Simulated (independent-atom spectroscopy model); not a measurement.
# Ion backscattering of Li₂CoCuP₂O₈

Material: Li₂CoCuP₂O₈, density 3.728 g/cm³ (from a DFT-relaxed cell). Simulated ion backscattering from a thin film (Rutherford cross sections with L'Ecuyer screening, mean atomic weights, no energy loss or resonances); ideal resolution, and atoms about as light as the ion give no peak.

Conditions: 1 MeV ⁴He ions, scattering angle 170°.

```
energy (keV)  assignment  relative intensity  kinematic factor  cross section (b/sr)
          73          Li                0.98            0.0733                0.0213
         362           O                54.4            0.3625                 0.296
         597           P                52.4            0.5970                  1.14
         763          Co                86.6            0.7634                  3.77
         779          Cu               100.0            0.7785                  4.35
```
